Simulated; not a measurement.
Simulated powder pattern, Cu Kα, λ = 1.54184 Å (kinematic, ideal powder, no thermal factors, no anomalous dispersion; the 30 strongest lines at most, above 1 %, up to 2θ = 90°):

| 2θ (°) | I/Imax (%) |
|---|---|
| 28.84 | 100 |
| 47.99 | 66 |
| 56.96 | 38 |
| 70.22 | 9.3 |
| 77.62 | 14 |
| 89.56 | 19 |

The pattern belongs to a structure relaxed with DFT-PBEsol with PAW potentials.

Task: Pick the material that matches.
A. Ni, diamond
B. HfTc, CsCl type
C. V, diamond
D. AgI, rock salt

Result: C, V, diamond

Task: Give the lattice parameters.

Result: a = 5.362 Å.

Space group Fd-3m (diamond). The start of the workflow was typed in or built on a structure type; neither database checked (COD, Materials Project) lists it. It is not the phase usual at ambient conditions (space group No. 229). Symmetry was held in the PBEsol relaxation; whether a distortion lowers the energy is not shown. Spin order of the final state: ferromagnetic, chosen from 4 collinear starts compared on coarse meshes (ties went to the first, and starts can fall back to one state), not a proven ground state.

Potentials: the later of the program's two PAW sets.
